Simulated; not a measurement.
Values for one crystal, relaxed and computed with PBEsol in a plane-wave PAW code; other levels are named.

```yaml
volume_per_atom: 8.46 Å³
band_gap: 1.29 eV (smallest direct gap 1.29 eV)
Bulk modulus (Birch–Murnaghan fit): 132 GPa
Formation energy from the elements (no fitted shifts): -2.07 eV/atom
Pressure derivative B′: 4.3
electron_effective_mass: 0.68, 4.8, 19 mₑ (principal values)
```

Task: Which of these materials gives this?
A) LiCrO2, C2/m (Li on 2c, Cr on 2b, O on 4i)
B) HfSO, P2_13 (Hf on 4a, S on 4a, O on 4a)
C) SiO2, P3_221 (Si on 3a, O on 6c)
D) LiH, rock salt

Result: A, LiCrO2, C2/m (Li on 2c, Cr on 2b, O on 4i)

The workflow started from a Materials Project entry (that database holds measured and hypothetical structures alike); the Crystallography Open Database files this formula in space group No. 166, but the cells were not matched. Its standing as an ambient phase is unchecked. The cell lies within 0.15 Å of space group R-3m, so the lower symmetry may be a remainder of the relaxation or due to the spin order. The PBEsol relaxation kept the symmetry of its start, as lowered by the spin order; whether a distortion lowers the energy is not shown. The final state is antiferromagnetic, chosen from 4 collinear starts compared on coarse meshes (ties went to the first, and starts can fall back to one state), not a proven ground state. No Hubbard U is applied. The references are the lowest solids computed at this level, not always the standard phases (solids in place of the gases).

Potentials: the later of the program's two PAW sets.
